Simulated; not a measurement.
# B2C as a free-standing sheet: computed properties

B$_{2}$C:
```
B2C
1.0
    3.91374     0.00000     0.00000
    0.00000     3.91374     0.00000
    0.00000     0.00000    28.00000
C B
2 4
Direct
  0.00000   0.00000   0.50000
  0.50000   0.50000   0.50000
  0.15505   0.65505   0.51942
  0.84495   0.34495   0.51942
  0.65505   0.84495   0.48058
  0.34495   0.15505   0.48058
```
Free-standing layer in the xy plane with vacuum along z and no interaction between images.

Method: DFT-r²SCAN+D4 with PAW potentials. Lattice and atoms are relaxed at this level; other levels are named.

### Structure

```json
{
  "In-plane lattice": "a = 3.914 Å",
  "distance_between_the_outermost_nuclei": "1.09 Å"
}
```

### Electronic structure

```json
{
  "band_gap": "1.69 eV (indirect)",
  "valence_band_maximum": "on the Γ–X line, 93 % of the way from Γ",
  "conduction_band_minimum": "at Γ",
  "Ionisation potential (Kohn–Sham)": "5.04 eV",
  "Electron affinity (Kohn–Sham)": "3.35 eV",
  "Electron effective mass, in the valley at Γ": "0.86 mₑ",
  "Hole effective mass, in the valley on the Γ–X line, 93 % of the way from Γ": "0.83 along x, 0.32 along y (mₑ); this Γ–X line runs along y",
  "HSE06 gap on the r²SCAN+D4 cell": "2.42 eV",
  "HSE06 ionisation potential": "5.41 eV"
}
```

### Charges

```json
{
 "bader_charges": "C -2.64, B +1.32 e"
}
```

Space group P-42_1m (buckled pentagonal (penta-graphene)-type). The layer was typed in or built on a layer type; whether it exists free-standing was not checked. The r²SCAN+D4 relaxation kept the symmetry of its start; its stability against distortions is not shown here.

Potentials: the later of the program's two PAW sets.
